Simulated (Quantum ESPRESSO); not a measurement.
**Band energies of GaAlN2 at +1 % biaxial strain**

```
CELL_PARAMETERS angstrom
      3.17440     0.00000     0.00000
      0.00000     3.17440     0.00000
      0.00000     0.00000     4.37358
ATOMIC_POSITIONS crystal
  N  0.50000 0.00000 0.73929
  N  0.00000 0.50000 0.26071
  Al 0.50000 0.50000 0.50000
  Ga 0.00000 0.00000 0.00000
```

PBE (stringent potentials; Quantum ESPRESSO, PseudoDojo norm-conserving, 114 Ry, without SOC); path ΓXMΓZRAZ,XR,MA; energies in eV from the valence-band maximum.

| k (1/Å) | point | band 13 | band 14 | band 15 | band 16 | band 17 | band 18 | band 19 | band 20 |
|---|---|---|---|---|---|---|---|---|---|
| 0.00 | Γ | -2.38 | -2.38 | -0.12 | 0.00 | 0.00 | 2.82 | 3.54 | 7.40 |
| 0.33 |  | -3.35 | -2.16 | -1.36 | -0.40 | -0.06 | 3.92 | 4.44 | 8.15 |
| 0.77 |  | -3.93 | -3.43 | -1.84 | -1.37 | -0.47 | 6.02 | 6.63 | 8.24 |
| 0.99 | X | -4.35 | -2.78 | -2.70 | -1.03 | -0.74 | 7.03 | 7.14 | 7.90 |
| 1.10 |  | -4.34 | -2.76 | -2.69 | -1.12 | -0.85 | 7.00 | 7.02 | 7.89 |
| 1.54 |  | -4.47 | -2.42 | -2.39 | -2.10 | -2.10 | 4.78 | 4.96 | 7.51 |
| 1.87 |  | -4.90 | -2.17 | -2.17 | -2.15 | -2.15 | 3.51 | 3.53 | 6.60 |
| 1.98 | M | -4.95 | -2.16 | -2.14 | -2.14 | -2.14 | 3.42 | 3.42 | 6.53 |
| 2.30 |  | -4.55 | -2.61 | -2.61 | -1.92 | -1.90 | 4.00 | 4.46 | 7.06 |
| 2.63 |  | -3.58 | -3.15 | -3.11 | -1.33 | -1.27 | 5.11 | 6.03 | 7.99 |
| 3.06 |  | -2.85 | -2.77 | -1.12 | -0.39 | -0.30 | 3.99 | 4.46 | 8.14 |
| 3.38 | Γ | -2.38 | -2.38 | -0.12 | 0.00 | 0.00 | 2.82 | 3.54 | 7.40 |
| 3.79 |  | -2.02 | -2.02 | -1.47 | -0.49 | -0.49 | 4.17 | 4.67 | 7.80 |
| 4.10 | Z | -2.43 | -1.58 | -1.58 | -1.03 | -1.03 | 5.28 | 5.43 | 7.90 |
| 4.54 |  | -4.25 | -1.35 | -1.17 | -0.91 | -0.86 | 5.76 | 6.27 | 8.27 |
| 4.87 |  | -5.75 | -1.08 | -0.86 | -0.66 | -0.56 | 5.38 | 6.57 | 8.86 |
| 5.09 | R | -6.08 | -1.01 | -0.76 | -0.61 | -0.47 | 5.19 | 6.54 | 9.15 |
| 5.28 |  | -5.97 | -1.37 | -1.14 | -0.85 | -0.58 | 5.68 | 6.91 | 8.38 |
| 5.58 |  | -5.39 | -2.77 | -2.57 | -1.41 | -1.33 | 6.99 | 7.20 | 7.27 |
| 5.98 |  | -4.38 | -3.93 | -3.41 | -2.96 | -2.82 | 6.36 | 6.37 | 8.77 |
| 6.08 | A | -4.33 | -3.87 | -3.20 | -3.15 | -3.15 | 6.34 | 6.34 | 8.84 |
| 6.26 |  | -4.51 | -3.93 | -3.55 | -2.62 | -2.45 | 6.42 | 6.44 | 8.61 |
| 6.64 |  | -4.75 | -3.26 | -3.25 | -1.13 | -0.89 | 7.18 | 7.29 | 7.40 |
| 6.92 |  | -4.17 | -2.57 | -2.38 | -0.73 | -0.47 | 6.51 | 7.35 | 8.12 |
| 7.29 |  | -2.84 | -1.70 | -1.42 | -1.08 | -0.89 | 5.58 | 5.58 | 7.99 |
| 7.48 | Z | -2.43 | -1.58 | -1.58 | -1.03 | -1.03 | 5.28 | 5.43 | 7.90 |
| 7.48 | X | -4.35 | -2.78 | -2.70 | -1.03 | -0.74 | 7.03 | 7.14 | 7.90 |
| 7.89 |  | -5.58 | -1.38 | -1.24 | -1.02 | -0.66 | 5.87 | 6.98 | 8.35 |
| 8.19 | R | -6.08 | -1.01 | -0.76 | -0.61 | -0.47 | 5.19 | 6.54 | 9.15 |
| 8.19 | M | -4.95 | -2.16 | -2.14 | -2.14 | -2.14 | 3.42 | 3.42 | 6.53 |
| 8.50 |  | -4.77 | -2.74 | -2.58 | -2.58 | -2.50 | 4.42 | 4.42 | 7.37 |
| 8.91 | A | -4.33 | -3.87 | -3.20 | -3.15 | -3.15 | 6.34 | 6.34 | 8.84 |

The PBE gap is direct, 2.82 eV at Γ.

Spin-orbit splittings are left out.

Geometry strained from the cell relaxed with PBEsol, atoms relaxed again.

The structure is a Materials Project entry; no match was found in the copy of COD used, and its stability was not checked.
